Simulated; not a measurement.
Co₇W₆ in space group R-3m (No. 166; Pearson symbol hR13), plane-wave PAW r²SCAN, all energies at zero smearing, with the estimated change up to a 700 eV cutoff added, with one set of potentials and settings (totals compare only within such a set). Cell of 13 atoms (7 Co, 6 W): -98309.170 eV.

```csv
element,reference phase,E (eV/atom)
Co,"Fm-3m, 1 atoms in the cell, spin-polarised",-5131.5563
W,"Im-3m, 1 atoms in the cell",-10398.2538
```

Formation energy per atom, worked out: (-98309.170 − 7×(-5131.5563) − 6×(-10398.2538))/13 = 0.096 eV/atom (9 kJ per mol of atoms), at 0 K, without zero-point energy or fitted corrections.

The start of the workflow was typed in or built on a structure type; neither database checked (COD, Materials Project) lists it. Its standing as an ambient phase is unchecked. The r²SCAN relaxation kept the symmetry of its start; whether a distortion lowers the energy is not shown. Spin order of the final state: ferromagnetic, the only order run, not a proven ground state. Other orbital occupations within this spin state were not tried. The references are the lowest solids computed at this level, not always the standard phases. Spin–orbit coupling is left out wherever it is not named.

Potentials: the earlier of the program's two PAW sets.
